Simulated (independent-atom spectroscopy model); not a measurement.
# X-ray reflectivity of Ir / GaN

Calculated: specular X-ray reflectivity by Parratt recursion with Névot-Croce roughness and Henke factors; no beam divergence or background; θ is the grazing angle of incidence, not 2θ. Photon energy 8047.8 eV; layers from the top.

| layer | density (g/cm³) | thickness (nm) | roughness of its top (nm) |
| --- | --- | --- | --- |
| Ir | 21.36 | 2.19 | 0.45 |
| GaN | 6.15 | substrate | 0.73 |

```tsv
θ (°)	log₁₀ R
0.1	-0.02
0.15	-0.03
0.2	-0.04
0.25	-0.05
0.3	-0.07
0.35	-0.25
0.4	-0.45
0.45	-0.59
0.5	-0.71
0.55	-0.83
0.6	-0.94
0.65	-1.04
0.7	-1.15
0.75	-1.26
0.8	-1.36
0.85	-1.47
0.9	-1.57
0.95	-1.68
1	-1.79
1.05	-1.90
1.1	-2.01
1.15	-2.13
1.2	-2.25
1.25	-2.37
1.3	-2.49
1.35	-2.61
1.4	-2.74
1.45	-2.86
1.5	-2.99
1.55	-3.12
1.6	-3.25
1.65	-3.38
1.7	-3.51
1.75	-3.63
1.8	-3.75
1.85	-3.87
1.9	-3.97
1.95	-4.07
2	-4.15
2.05	-4.23
```

The reflectivity stays below one half from 0.4° on. Away from its ends the grid shows no minima deeper than 0.02 in log₁₀ R, and log₁₀ R is -4.2 at 2.05°.
